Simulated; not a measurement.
Computed with an electronic-structure code, DFT PBE, scalar-relativistic, plane waves, PAW. Settings: cutoff 420 eV, Γ-centred meshes spaced at most about 0.3 Å⁻¹, and about 0.25 Å⁻¹ or finer for metals (2π included), Gaussian smearing. Spin is collinear in cells that carry moments; the others ran without spin or lost their moments.

All energies are static (0 K, no zero-point motion).

Compare these two cells of SrTiTe2, each relaxed at this level.

A. (parallel moments up to 1.5 μB)

```
Sr Ti Te
1.0
     4.36181    0.00000    0.00000
    -2.18090    3.77744    0.00000
     0.00000    0.00000    7.38113
Sr Ti Te
1 1 2
Direct
  0.00000 0.00000 0.50000
  0.00000 0.00000 0.00000
  0.33333 0.66667 0.79245
  0.66667 0.33333 0.20755
```

B. (no moments)

```
Sr Ti Te
1.0
     2.13539    1.23287    7.28119
    -2.13539    1.23287    7.28119
     0.00000   -2.46574    7.28119
Sr Ti Te
1 1 2
Direct
  0.00000 0.00000 0.00000
  0.50000 0.50000 0.50000
  0.23588 0.23588 0.23588
  0.76412 0.76412 0.76412
```

Question: Which would you expect to be lower, and how large is the difference?

Answer: A is lower, by 33 meV/atom. A has Sr and Ti ordered on nickel arsenide sites, space group P-3m1 (No. 164), 30.4 Å³/atom and no gap on its mesh; B has Sr and Ti ordered on rock salt sites, space group R-3m (No. 166), 28.8 Å³/atom and no gap. Their magnetic states differ too, which can make part of the margin. The lower one is the more open, so pressure narrows the difference. In A, around Sr lie 6 Te at 3.32 Å, 2 Ti at 3.69 Å and 6 Sr at 4.36 Å; Ti has 6 Te at 2.95 Å and 2 Sr at 3.69 Å; Te has 3 Ti at 2.95 Å and 3 Sr at 3.32 Å. In B, around Sr lie 6 Te at 3.26 Å; around Ti lie 6 Te at 2.89 Å; Te is surrounded by 3 Ti at 2.89 Å and 3 Sr at 3.26 Å. Both come from invented guesses.

Spin–orbit coupling, which can matter for Te, is left out. The magnetic state reached may not be the lowest. Cells relaxed within their symmetry can be saddle points. Some candidate types were left out of the draw beforehand, so a known form may be missing.
